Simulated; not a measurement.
Q: Write an input for a single-point calculation of RaPt with PBEsol (scalar-relativistic), a cutoff of 600 eV (density cutoff 5 times that), a Γ-centred 4×4×4 mesh and Gaussian smearing of 0.05 eV, without spin polarisation. Forces, stress and eigenvalues are wanted. The structure:
```
CELL_PARAMETERS angstrom
2.4743360224 -6.5385214209 0.0000000000
2.4743360224 6.5385214209 0.0000000000
0.0000000000 0.0000000000 4.8762248950
ATOMIC_POSITIONS crystal
Ra 0.8547500000 0.1452500000 0.2500000000
Ra 0.1452500000 0.8547500000 0.7500000000
Pt 0.5640000000 0.4360000000 0.2500000000
Pt 0.4360000000 0.5640000000 0.7500000000
```

A: 
```yaml
crystal:
  lattice:
    - [2.4743360224, -6.5385214209, 0.0]
    - [2.4743360224, 6.5385214209, 0.0]
    - [0.0, 0.0, 4.876224895]
  atoms:
    - { symbol: Ra, position: [0.85475, 0.14525, 0.25] }
    - { symbol: Ra, position: [0.14525, 0.85475, 0.75] }
    - { symbol: Pt, position: [0.564, 0.436, 0.25] }
    - { symbol: Pt, position: [0.436, 0.564, 0.75] }
basis:
  ecutwfc: 600
  ecutrho_ratio: 5
kpoints:
  mp_grid: { grid: [4, 4, 4] }
hamiltonian:
  xc: pbesol
scf:
  occupations: { method: gaussian, width: 0.05 }
output:
  forces: true
  stress: true
  eigenvalues: true
```

Run as written, it has 76 valence electrons, 5209 plane waves at Γ, 8 symmetry operations and 21 irreducible k-points; it took 10 SCF iterations in all. 

The structure was built from a prototype; whether the compound forms in it isn't claimed.

The PBEsol single point behind this (4 atoms in its input) took 10 s of wall time on 4 threads (processor not recorded). The program was a development build.
